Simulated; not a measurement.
# ZrO: computed property card

ZrO:
Space group P-62m (No. 189); a = b = 5.2484 Å, c = 3.1659 Å, α = β = 90.00°, γ = 120.00°

```csv
atom,site,symmetry,x,y,z
Zr,1a,-62m,0.0000,0.0000,0.0000
Zr,2d,-6..,0.3333,0.6667,0.5000
O,3f,m2m,0.0000,0.4067,0.0000
```

Space group P-62m (No. 189); conventional cell a = 5.248 Å, b = 5.248 Å, c = 3.166 Å, α = 90.00°, β = 90.00°, γ = 120.00°.

Method: PBEsol in a plane-wave PAW code. Structure relaxed to zero pressure with the same functional. Other levels are named where they apply.

Cell and energy:

```yaml
volume_per_atom: 12.59 Å³
density: 7.07 g/cm³
Formation energy from the elements (no fitted shifts): -2.75 eV/atom
```

Electronic structure:

```yaml
electronic_character: metallic (no gap)
Density of states at the Fermi level: 0.04 states/eV per atom (mean over ±0.08 eV)
Gap with spin–orbit coupling: none (metallic)
```

Mechanics:

```yaml
Bulk modulus (Birch–Murnaghan fit): 213 GPa
Pressure derivative B′: 4.3
```

Phonons:

```yaml
highest_zone_centre_frequency: 534 cm⁻¹
zone_centre_stability: no imaginary mode at Γ
```

The start of the workflow was typed in or built on a structure type; neither database checked (COD, Materials Project) lists it. COD files the formula under space group No. 225. Whether it is the stable phase at ambient conditions was not checked. Symmetry was held in the PBEsol relaxation. The run is not spin-polarised. A small band overlap can be real or an error of a semilocal functional. As this level gives no gap, phonon frequencies hold no LO–TO term and depend on the k-mesh and smearing (Fermi–Dirac, 0.1 eV here). The references are the lowest solids computed at this level, not always the standard phases (solids in place of the gases). Scalar-relativistic: spin–orbit coupling is off unless named, which matters more the heavier the elements.

Potentials: the earlier of the program's two PAW sets. The files were generated under PBE; for other functionals the program regenerates the frozen cores, and for LDA and PBEsol the local potential too.
